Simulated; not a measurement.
CoPt3 (Cu3Au type, Pm-3m) under volume change, the unnamed program at the PBEsol level (PAW), scaled uniformly.

| V (Å³/atom) | E − E(relaxed) (meV/atom) | P (GPa) |
|---|---|---|
| 12.794 | 114.1 | 31.75 |
| 13.216 | 47.6 | 19.22 |
| 13.638 | 11.2 | 8.75 |
| 14.059 | 0.0 | 0.00 |
| 14.481 | ? | ? |
| 14.903 | 37.1 | -13.24 |
| 15.325 | ? | ? |

Fill in the missing entries.


- 15.325, E − E(relaxed) (meV/atom): 78.7
- 15.325, P (GPa): -18.21
- 14.481, E − E(relaxed) (meV/atom): 9.9
- 14.481, P (GPa): -7.25

What does a third-order Birch–Murnaghan fit give for V₀, B₀ and B′?

V₀ = 14.06 Å³/atom, B₀ = 264 GPa, B′ = 5.1.

The cell was relaxed with PBEsol under the symmetry of its start. The final state is ferromagnetic, chosen from 4 collinear starts compared on coarse meshes (ties went to the first, and starts can fall back to one state), not a proven ground state. Spin–orbit coupling is left out wherever it is not named.

Potentials: the later of the program's two PAW sets.
